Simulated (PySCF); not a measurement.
**H2BiCl (SMILES [Cl][BiH2]): values from several kinds of calculation**

**Molecular properties.** Dipole moment: 3.31 D (B3LYP/def2-TZVPD, PySCF) [1]. Dipole moment: 3.25 D (r2SCAN/def2-TZVPD, PySCF) [1]. Highest occupied level: -7.67 eV (B3LYP/def2-TZVPD, PySCF) [1]. Highest occupied level: -7.00 eV (r2SCAN/def2-TZVPD, PySCF) [1]. Mean static polarisability: 63.5 bohr³ (B3LYP/def2-TZVPD, PySCF) [1]. Mean static polarisability: 63.0 bohr³ (r2SCAN/def2-TZVPD, PySCF) [1]. Orbital gap: 5.50 eV (B3LYP/def2-TZVPD, PySCF) [1]. Orbital gap: 4.57 eV (r2SCAN/def2-TZVPD, PySCF) [1].

[1] gas phase, geometry PBE0-D3(BJ)/def2-TZVP.

Read each number with its level of theory.
